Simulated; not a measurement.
## PaIr₂ in the MoSi2-type structure

Method: PBEsol, scalar-relativistic; collinear spin; PAW, 420 eV, 12×12×12 k-mesh, Gaussian smearing of 0.05 eV. The datasets are the program's generated set soft_2.

```
CELL_PARAMETERS angstrom
-1.78570 1.78570 4.26161
1.78570 -1.78570 4.26161
1.78570 1.78570 -4.26161
ATOMIC_POSITIONS crystal
Pa 0.00000 0.00000 0.00000
Ir 0.33775 0.33775 0.00000
Ir 0.66225 0.66225 0.00000
```

The start was a prototype's sites filled with these elements, not a measured cell.

Magnetic state: non-magnetic, site spin moments none.

Cell and atoms are those of this level's equilibrium.

Path: Γ–X–P–N–Γ–M–S | S0–Γ | X–R | G–M, with Γ = (0.000, 0.000, 0.000), X = (0.000, 0.000, 0.500), P = (0.250, 0.250, 0.250), N = (0.000, 0.500, 0.000), M = (0.500, 0.500, -0.500), S = (0.294, 0.706, -0.294), S0 = (-0.294, 0.294, 0.294), R = (-0.088, 0.088, 0.500), G = (0.500, 0.500, -0.088) in reciprocal vectors of the calculation's cell.

Question: Is it a metal or an insulator, and if it has a gap, where are the band edges on this path?

Answer: A metal: bands cross the Fermi level.

Bands as a text map, energy in eV from the Fermi level (dashes), each leg drawn with the same width, + spin up, o spin down, # both:
```
  2.86 |#      ##          #        ####             #     ###########   #   
  2.57 |     ##  #        # # ##  ## #  ############# #                  ####
  2.29 |### ## #####        #########     ###################################
  2.00 |######################## ##########  ###  ###   ########     ######  
  1.71 |  ## # ##  ################   ## #      ######## #  #############    
  1.43 |### ########  # ##  ####################     ################## #  ##
  1.14 |   #############   #    #            #              #########  ####  
  0.86 |            #   ###      #     #      #      ##              #       
  0.57 |     #     #####              #        #    #  #         ####        
  0.29 |  #########   ####     ####  #          #####   ##  #####      #     
  0.00 |###-##-------#----#---#----##----------#----------##----------#-##---
 -0.29 |      #     #    #####    #       #####  #       #         ###    ###
 -0.57 | # ##     ##    #   #####  #   ###       #   ###  #   ########## #   
 -0.86 |# #  # #########    ##   ## ###       #######   #  #####        ##   
 -1.14 | #   ###############  #    #         # #######   #  ## ###      ###  
 -1.43 |#   #####     ######        ####### ###   ### #   ########### ##  ## 
 -1.71 |#### #########  ##  ## #  #####  ###   ##    # ######### ######    ##
 -2.00 |######      ## #  #   #### ## #        #     ##    #    #####        
 -2.29 |#   #      #####  ###   #####  #  #####        # ###         ##    ##
 -2.57 | # #   ######  ##########  # #  ##    #       # ##  #######   #  ##  
 -2.86 |  ## ####          #     ##   # #              ##   #############    
 -3.14 |  ###  ##       #   ######     ### # #         ##   ########## ###  #
 -3.43 |###   #####      #     ###############        ## ########       #####
 -3.71 | #   ##   ####    #  ## #  # #    # ##### #####          ##   #  #   
 -4.00 |# ###  ###############    ### #       #  #####  ########## ##  #     
 -4.29 |   ####     ##      ######         #   ######             ######   ##
 -4.57 |### ##        ###  ###   ####  #   #####    ########            #####
 -4.86 |                 ##          #       # ##### # #              #   #  
        Γ      X      P      N      Γ      M      SS       ΓX      RG       M
```

With 47 valence electrons in the calculation's cell and no magnetic order, the bands, two electrons each, can't all be full or empty: band theory demands a metal. (Only strong correlation, outside this picture, could make a Mott insulator of it.)

These numbers lack spin–orbit coupling. The run wasn't fully tested for a lower electronic state. The starting moments died out; a magnetic state reached from other starts isn't excluded.

Timing: the run behind this (3 atoms in its input, 2 SCF iterations) needed 69 s of wall time on 4 threads (processor not recorded). The program was a development build.
